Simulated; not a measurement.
HfO₂:
Space group P4₂/mnm (No. 136); a = b = 4.831 Å, c = 3.210 Å, α = β = γ = 90.00°

```
atom  site  symmetry       x       y       z
----  ----  --------  ------  ------  ------
Hf      2a      m.mm  0.0000  0.0000  0.0000
O       4f      m.2m  0.3050  0.3050  0.0000
```

Relaxed at zero pressure with PBEsol in a plane-wave PAW code.

**Question.** The volume is lowered by 3 % and shape and atoms relax at that volume. What pressure results, and how do the axes share the change?

**Answer.** 7.1 GPa; a -1.2 %, b -1.2 %, c -0.6 %; the energy rises by 8 meV/atom.

**Question.** The gap sampled on the k-mesh is 3.89 eV before. And after?

**Answer.** 3.99 eV.

**Question.** Give the new structure.

**Answer.** 
Space group P4₂/mnm (No. 136); a = b = 4.773 Å, c = 3.190 Å, α = β = γ = 90.00°

```
atom  site  symmetry       x       y       z
----  ----  --------  ------  ------  ------
Hf      2a      m.mm  0.0000  0.0000  0.0000
O       4f      m.2m  0.3047  0.3047  0.0000
```

The phase is kept; no other phase was compared at this pressure.

Space group P4_2/mnm (rutile). The workflow started from a Materials Project entry (that database holds measured and hypothetical structures alike); the Crystallography Open Database copy checked does not list it. It is not the phase usual at ambient conditions (monoclinic, space group No. 14). The PBEsol relaxation kept the symmetry of its start; whether a distortion lowers the energy is not shown. No spin polarisation was allowed. Spin–orbit coupling is left out wherever it is not named.

Potentials: the earlier of the program's two PAW sets. The files were generated under PBE; for other functionals the program regenerates the frozen cores, and for LDA and PBEsol the local potential too.
